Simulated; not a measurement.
Starting cell, TiCdO₃ (space group R-3):

```xyz
10
Lattice="2.5907 1.4957 4.8699 -2.5907 1.4957 4.8699 0.0000 -2.9915 4.8699" Properties=species:S:1:pos:R:3 pbc="T T T"
Ti     0.0000     0.0000    12.4246
Ti     0.0000     0.0000     2.1851
Cd     0.0000     0.0000     9.3025
Cd     0.0000     0.0000     5.3073
O      0.9423     1.7457     6.2171
O     -0.9423    -1.7457     8.3926
O     -1.9830    -0.0568     6.2171
O      1.9830     0.0568     8.3926
O      1.0407    -1.6889     6.2171
O     -1.0407     1.6889     8.3926
```

A phonon eigenvector at Γ is frozen into this cell: atom i moves by Q times the vector below, so Q is the largest atomic displacement, in Å. The cell is held. It is one choice among 2 degenerate patterns.

```csv
atom,x,y,z
Ti1,-0.119,0.090,0.000
Ti2,0.119,-0.090,0.000
Cd3,-0.026,-0.078,0.000
Cd4,0.026,0.078,0.000
O5,-0.228,-0.686,0.692
O6,0.228,0.686,-0.692
O7,-0.069,-0.212,-0.159
O8,0.069,0.212,0.159
O9,0.261,-0.586,-0.533
O10,-0.261,0.586,0.533
```

The numbers are results of LDA (plane waves to 420 eV, PAW, scalar-relativistic), not measurements. k mesh 8×8×8 (Γ-centred), Fermi-Dirac smearing 0.05 eV. The energy includes the smearing's −TS. TiCdO3 is run without spin polarisation. TiCdO3 was relaxed with its symmetry unable to fall. The zero of ΔE is the undisplaced structure.

```json
[
 {"Q (Å)": "-0.2800", "ΔE (meV/cell)": "withheld"},
 {"Q (Å)": "-0.2333", "ΔE (meV/cell)": "392"},
 {"Q (Å)": "-0.1867", "ΔE (meV/cell)": "244"},
 {"Q (Å)": "-0.1400", "ΔE (meV/cell)": "134"},
 {"Q (Å)": "-0.0933", "ΔE (meV/cell)": "58"},
 {"Q (Å)": "-0.0467", "ΔE (meV/cell)": "14"},
 {"Q (Å)": "0.0000", "ΔE (meV/cell)": "0"},
 {"Q (Å)": "0.0467", "ΔE (meV/cell)": "14"},
 {"Q (Å)": "0.0933", "ΔE (meV/cell)": "54"},
 {"Q (Å)": "0.1400", "ΔE (meV/cell)": "121"},
 {"Q (Å)": "0.1867", "ΔE (meV/cell)": "213"},
 {"Q (Å)": "0.2333", "ΔE (meV/cell)": "330"},
 {"Q (Å)": "0.2800", "ΔE (meV/cell)": "473"}
]
```

**Question.** Fit a polynomial form (powers 2, 3, 4) to the given rows and predict ΔE at Q = -0.2800.

**Answer.** Least squares on the 12 given rows: ΔE = (6431)·Q² + (-2434)·Q³ + (3641)·Q⁴, in meV/cell with Q in Å; root-mean-square residual 0.2 meV/cell. At -0.2800 the fit gives 580 meV/cell; the calculation gives 580 meV/cell, the same to the digits shown. The quadratic term alone would give 504 meV/cell.

(A displaced cell: forces are minus the slopes of the energy, force constants its curvatures, and phonons follow from these.)
